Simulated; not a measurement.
Input and command of a calculation (plane waves; scalar-relativistic PAW potentials unless the input names others):

```yaml
crystal:
  lattice:
    - [0.0, 3.4690067331, 3.1670593197]
    - [3.1670593197, 0.0, 3.1670593197]
    - [3.1670593197, 3.4690067331, 0.0]
  atoms:
    - { symbol: Ca, position: [0.0210763886, -0.0210763886, 0.0210763886] }
    - { symbol: Cl, position: [0.2394618057, 0.2605381943, 0.2394618057] }
    - { symbol: Cl, position: [0.7394618057, 0.7605381943, 0.7394618057] }
basis:
  ecutwfc: 420
kpoints:
  mp_grid: { grid: [6, 6, 6] }
hamiltonian:
  xc: pbe
scf:
  occupations: { method: gaussian, width: 0.02 }
  convergence: { dr2_threshold: 1.0e-14 }
  max_iter: 50
output:
  forces: true
  eigenvalues: true
  stress: true
```

```bash
dft run input.yaml --threads 1 --pin off --max-ram 1331MiB --backend cpu --events-out ev --progress --plain --runs-dir out
```

Abridged log:
```
Basis set: ecut = 420 eV, 1355 PW (Γ), exchange–correlation on 64×60×64 points (8 copies of the dense FFT grid, shifted against one another)
Bands: 16, of which v1, the nominal top of the filled ones, is band 12 counted from 1 (11 counted from 0)
Symmetry: 8 space group operations
k-points: 30 of 216 (time reversal used)
SCF iter   1: F=—  HF=-3982.652512 eV  |F-HF|=—  |Δ(HF+E_count)|=         —  Δρ=9.67e-4  dr2=5.60e-4  ethr=1.77e-3  ⟨swp⟩=7.4  Hψ=3086  notcnv=0
SCF iter   2: F=—  HF=-3982.652937 eV  |F-HF|=—  |Δ(HF+E_count)|=   4.25e-4  Δρ=5.51e-4  dr2=2.92e-4  ethr=2.33e-6  ⟨swp⟩=2.2  Hψ=1204  notcnv=0
SCF iter   3: F=—  HF=-3982.652893 eV  |F-HF|=—  |Δ(HF+E_count)|=   4.44e-5  Δρ=2.81e-4  dr2=4.28e-5  ethr=1.22e-6  ⟨swp⟩=2.1  Hψ=767  notcnv=0
SCF iter   4: F=—  HF=-3982.652963 eV  |F-HF|=—  |Δ(HF+E_count)|=   7.06e-5  Δρ=7.76e-5  dr2=4.88e-6  ethr=1.78e-7  ⟨swp⟩=2.0  Hψ=908  notcnv=0
SCF iter   5: F=—  HF=-3982.652963 eV  |F-HF|=—  |Δ(HF+E_count)|=   1.03e-8  Δρ=3.44e-5  dr2=1.30e-6  ethr=2.03e-8  ⟨swp⟩=2.0  Hψ=778  notcnv=0
SCF iter   6: F=—  HF=-3982.652968 eV  |F-HF|=—  |Δ(HF+E_count)|=   4.75e-6  Δρ=1.61e-5  dr2=3.19e-7  ethr=5.42e-9  ⟨swp⟩=2.2  Hψ=617  notcnv=0
SCF iter   7: F=—  HF=-3982.652968 eV  |F-HF|=—  |Δ(HF+E_count)|=   9.26e-8  Δρ=2.85e-6  dr2=9.57e-9  ethr=1.33e-9  ⟨swp⟩=2.4  Hψ=773  notcnv=0
SCF iter   8: F=—  HF=-3982.652968 eV  |F-HF|=—  |Δ(HF+E_count)|=   2.13e-9  Δρ=1.38e-6  dr2=2.31e-9  ethr=3.99e-11  ⟨swp⟩=2.7  Hψ=811  notcnv=0
SCF iter   9: F=—  HF=-3982.652968 eV  |F-HF|=—  |Δ(HF+E_count)|=  7.39e-10  Δρ=1.60e-7  dr2=2.69e-11  ethr=9.64e-12  ⟨swp⟩=2.9  Hψ=913  notcnv=0
SCF iter  10: F=—  HF=-3982.652968 eV  |F-HF|=—  |Δ(HF+E_count)|=  1.82e-12  Δρ=2.77e-8  dr2=4.71e-13  ethr=1.12e-13 (applied; sched 1.00e-12)  ⟨swp⟩=2.0  Hψ=771  notcnv=0
SCF iter  11: F=-3982.652968 eV  HF=-3982.652968 eV  |F-HF|=0.00e0  |Δ(HF+E_count)|=    0.00e0  Δρ=1.86e-9  dr2=1.30e-15  ethr=1.00e-12  ⟨swp⟩=2.6  Hψ=1799  notcnv=0
SCF 1 converged in 11 iterations: F = -3982.652968 eV  dr2 = 1.30e-15
SCF converged after 11 iterations
Free energy (F): -3982.652968 eV
Harris-Foulkes:  -3982.652968 eV  (|F-HF|=0.00e0)
Internal energy: -3982.652968 eV  (E = F + TS)
E sigma→0 (E₀):  -3982.652968 eV
Fermi energy:    6.838728 eV
--- Forces (eV/Å), atoms counted from 1 ---
  atom   1  Ca     0.00000000    -0.72847779     0.00000000
  atom   2  Cl     0.00000000     0.36423892     0.00000000
  atom   3  Cl     0.00000000     0.36423892     0.00000000
--- Stress (GPa, compression-positive) ---
        8.423730       0.000000       0.000000
        0.000000       0.585379       0.000000
        0.000000       0.000000       8.423730
  P = ⅓ Tr σ = 5.8109 GPa (58.109 kbar)
```

One setting here is needlessly strict: a threshold far tighter than needed (scf.convergence.dr2_threshold: not typed → 1e-14). It leaves the result as it was and can only cost iterations: the run converged in 11 SCF iterations (reference: 7) with an energy at zero smearing within 0.01 meV/atom of the reference's, pressure 5.81 GPa, largest force 0.728 eV/Å, gap on the mesh 4.45 eV. A reference run from the same start on usual settings converged with pressure 5.81 GPa, largest force 0.729 eV/Å, gap on the mesh 4.45 eV.

Two timed runs behind this (inputs of 3 atoms) took 11 s of wall time each, on one thread (processor not recorded). Of these: PBE single point, 11 s. The program was a development build.
